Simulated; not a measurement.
Task: MoP in space group P-6m2 (No. 187; Mo on 1a, P on 1d) is relaxed with PBE (plane waves, PAW). What lattice parameters of the conventional cell result?

Result: a = 3.241 Å, c = 3.194 Å.

Task: Is it a metal or does it have a gap at this level?

Result: No gap at this level.

The PBE relaxation kept the symmetry of its start; of distortions, only those at the zone centre were tested. No spin polarisation was allowed. Scalar-relativistic: spin–orbit coupling is off unless named, which matters more the heavier the elements.

Potentials: the later of the program's two PAW sets.
